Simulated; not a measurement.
Input and command of a calculation (plane waves; scalar-relativistic PAW potentials unless the input names others):

```yaml
crystal:
  lattice:
    - [5.1205153529, 0.0, 0.0]
    - [0.0, 5.1205153529, 0.0]
    - [0.0, 0.0, 7.2634116118]
  atoms:
    - { symbol: Ca, position: [0.0, 0.5, 0.24984192] }
    - { symbol: Ca, position: [0.0, 0.5, 0.74984192] }
    - { symbol: Ca, position: [0.5, 0.0, 0.25015808] }
    - { symbol: Ca, position: [0.5, 0.0, 0.75015808] }
    - { symbol: Au, position: [0.0, 0.0, 0.0] }
    - { symbol: Au, position: [0.5, 0.5, 0.5] }
basis:
  ecutwfc: 420
kpoints:
  mp_grid: { grid: [8, 8, 6] }
hamiltonian:
  xc: pbe
scf:
  occupations: { method: gaussian, width: 0.1 }
  max_iter: 50
output:
  forces: true
  eigenvalues: true
  stress: true
ENCUT: 0.3
```

```bash
dft run input.yaml --threads 1 --pin off --max-ram 2560MiB --backend cpu --events-out ev --progress --plain --runs-dir out
```

What will the program do with this input?

The program refuses it, because of a keyword of another program (ENCUT: not typed → 0.3). Without that key it is accepted.

Abridged log:
```
Error: YAML parse error: error: line 26 column 1: unknown field `ENCUT`, expected one of crystal, accuracy, basis, kpoints, hamiltonian, magnetization, projection, total_charge, correlation, batch, efield, external_charges, scf, relax, neb, saddle, md, ramp, phonons, dielectric, real_time, elastic, magnetic_configurations, gw, evaluate, workflow, output, checkpoint, execution
  --> <input>:26:1
   |
24 |   eigenvalues: true
25 |   stress: true
26 | ENCUT: 0.3
   | ^ unknown field `ENCUT`, expected one of crystal, accuracy, basis, kpoints, hamiltonian, magnetization, projection, total_charge, correlation, batch, efield, external_charges, scf, relax, neb, saddle, md, ramp, phonons, dielectric, real_time, elastic, magnetic_configurations, gw, evaluate, workflow, output, checkpoint, execution
```